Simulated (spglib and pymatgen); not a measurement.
Space group Fm-3m (No. 225); a = b = c = 6.0242 Å, α = β = γ = 90.00°

```csv
atom,site,symmetry,x,y,z
Sc,4b,m-3m,0.5000,0.5000,0.5000
Bi,4a,m-3m,0.0000,0.0000,0.0000
```

Task: List the spots of the zero-order Laue zone for the beam along [101].

Result: one of each Friedel pair, out to 0.81 1/Å (kinematic intensities, thin crystal, no double diffraction; above 0.5 % of the strongest):

| hkl | g (1/Å) | d (Å) | I (%) |
|---|---|---|---|
| 1 1 -1 | 0.288 | 3.478 | 13 |
| 1 -1 -1 | 0.288 | 3.478 | 13 |
| 020 | 0.332 | 3.012 | 100 |
| 2 0 -2 | 0.470 | 2.130 | 57 |
| 1 3 -1 | 0.551 | 1.816 | 7.0 |
| 1 -3 -1 | 0.551 | 1.816 | 7.0 |
| 2 2 -2 | 0.575 | 1.739 | 39 |
| 2 -2 -2 | 0.575 | 1.739 | 39 |
| 040 | 0.664 | 1.506 | 29 |
| 3 1 -3 | 0.724 | 1.382 | 4.5 |
| 3 -1 -3 | 0.724 | 1.382 | 4.5 |
| 2 4 -2 | 0.813 | 1.230 | 19 |
| 2 -4 -2 | 0.813 | 1.230 | 19 |

Structure: Materials Project mp-570632, relaxed with DFT. By spglib and pymatgen, symprec 0.01 Å.
